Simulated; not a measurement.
This cell of KNbO3 (tetragonal-perovskite type, space group P4mm) is off equilibrium:

```xyz
5
Lattice="3.9927 0.0000 0.0000 0.0000 3.9927 0.0000 0.0000 0.0000 4.2227" Properties=species:S:1:pos:R:3 pbc="T T T"
Nb     1.9963     1.9963     1.9366
K      0.0000     0.0000     3.9734
O      1.9963     1.9963     3.7703
O      1.9963     0.0000     1.4778
O      0.0000     1.9963     1.7178
```

These are PBE (plane waves to 420 eV, PAW, scalar-relativistic) values and carry that method's errors. k mesh 7×7×6 (Γ-centred), Fermi-Dirac smearing 0.05 eV. The energy includes the smearing's −TS. Compression counts positive. KNbO3 is run without spin polarisation. KNbO3 was relaxed with its symmetry unable to fall. This is a high-temperature form of KNbO3.

What forces act on the atoms (eV/Å, Cartesian)?


| atom | Fx | Fy | Fz |
|---|---|---|---|
| Nb1 | 0.000 | 0.000 | -0.703 |
| K2 | 0.000 | 0.000 | -0.093 |
| O3 | 0.000 | 0.000 | -0.766 |
| O4 | 0.000 | 0.000 | 1.349 |
| O5 | 0.000 | 0.000 | 0.213 |

Give the stress tensor in GPa and the pressure.


```
   0.73     0.00     0.00
   0.00    -5.03     0.00
   0.00     0.00    -0.54
```
The pressure, a third of the trace, is -1.61 GPa.

In it atom 4 sits (0.000, 0.000, -0.240) Å away from its relaxed site. What is its energy relative to the relaxed cell?

156 meV/cell.

(A displaced cell: forces are minus the slopes of the energy, force constants its curvatures, and phonons follow from these.)
